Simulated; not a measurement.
All numbers below come from DFT PBE, scalar-relativistic, plane waves, PAW. Settings: cutoff 420 eV, Γ-centred meshes spaced at most about 0.3 Å⁻¹, and about 0.25 Å⁻¹ or finer for metals (2π included), Gaussian smearing. No spin polarisation.

These are static total energies at zero pressure.

Two relaxed structures of CaLa3:

A. Space group Pm-3m (No. 221), cubic, a = 5.332 Å. Ca has 12 La at 3.77 Å; La has 4 Ca at 3.77 Å and 8 La at 3.77 Å.

B. Space group Fm-3m (No. 225), cubic, a = 8.528 Å. Ca is surrounded by 8 La at 3.69 Å and 6 La at 4.26 Å; around La on a site of symmetry m-3m lie 8 La at 3.69 Å and 6 Ca at 4.26 Å; La on a site of symmetry -43m is surrounded by 4 Ca at 3.69 Å, 4 La at 3.69 Å and 6 La at 4.26 Å.

Question: Which is lower in energy, and by how much?

Answer: A is lower, by 57 meV/atom. A has the Cu3Au (L1_2) type, space group Pm-3m (No. 221), 37.9 Å³/atom and no gap on its mesh; B has the BiF3 (D0_3) type, space group Fm-3m (No. 225), 38.8 Å³/atom and no gap. Counting all near atoms (those within 1.25 times the shortest distance at each site; a plus sign parts nearer from farther groups), A has Ca 12, La 12 and B has Ca 8+6, La 8+6. Even the lower one lies +0.07 eV/atom against the reference forms of the elements (uncorrected), so neither is stable at this level. Both come from invented guesses. Shaken at random and relaxed again, A came back. Checks on A: no imaginary mode at Γ (other wave vectors untested).

Cells without such a test can be saddle points.
